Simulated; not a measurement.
Eu:
```
CELL_PARAMETERS angstrom
     -2.21276     2.21276     2.21276
      2.21276    -2.21276     2.21276
      2.21276     2.21276    -2.21276
ATOMIC_POSITIONS crystal
  Eu 0.00000 0.00000 0.00000
```
Starting moments (μB, in the order of the atoms Eu): 7.8.

Relaxed with plane-wave PAW r²SCAN+D4. Indices refer to the conventional cell of Im-3m, a = 4.4255 Å, b = 4.4255 Å, c = 4.4255 Å, α = 90.00°, β = 90.00°, γ = 90.00°.

Q: Simulate the powder diffraction pattern (Cu Kα, λ = 1.54184 Å; lines above 1 %) up to 2θ = 90°.

A: Simulated powder pattern, Cu Kα, λ = 1.54184 Å (kinematic, ideal powder, no thermal factors, no anomalous dispersion; the 30 strongest lines at most, above 1 %, up to 2θ = 90°):

```csv
2θ (°),d (Å),I/Imax (%),hkl
28.52,3.129,100,(110)
40.78,2.213,19,(200)
50.52,1.807,41,(211)
59.04,1.565,13,(220)
66.85,1.399,18,(310)
74.23,1.278,4.4,(222)
81.35,1.183,21,(321)
88.34,1.106,2.2,(400)
```

The cell was relaxed with r²SCAN+D4 under the symmetry of its start. The final state is ferromagnetic, chosen from 3 collinear starts compared on coarse meshes (ties went to the first, and starts can fall back to one state), not a proven ground state. Textbook magnetic order: helical. Caveat: open 4f shells can settle in a state that is not the lowest. Other orbital occupations within this spin state were not tried. No Hubbard U is applied. The pairwise dispersion correction was not fitted to metals. Scalar-relativistic: spin–orbit coupling is off unless named, which matters more the heavier the elements.

Potentials: the later of the program's two PAW sets.
